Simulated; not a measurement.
Sc2Si2O7, in the lowest of the structures calculated here: C2/m (No. 12), mS22; a = 6.479 Å, b = 8.489 Å, c = 4.695 Å, α = 90.00°, β = 102.67°, γ = 90.00°; Sc 4g (0.000, 0.310, 0.000); Si 4i (0.226, 0.000, 0.407); O 8j (0.236, 0.159, 0.212); O 2c (0.500, 0.500, 0.500); O 4i (0.103, 0.500, 0.279). Calculation: PBEsol (plane waves to 420 eV, PAW, scalar-relativistic). Element references, the lowest calculated here: Si (Fd-3m), Sc (P6₃/mmc), O (C2/m, ferromagnetic, forced by one molecule a cell; α-O2 is antiferromagnetic); gases are represented by their molecular solids.

Task: What is the computed formation energy of this C2/m form of Sc2Si2O7 from the elements (PBEsol)?

Result: -3.24 eV/atom.

Static energies, no anion corrections, no zero-point energy. Values are rounded to 0.01 eV/atom. The compounds carry no spin polarisation.
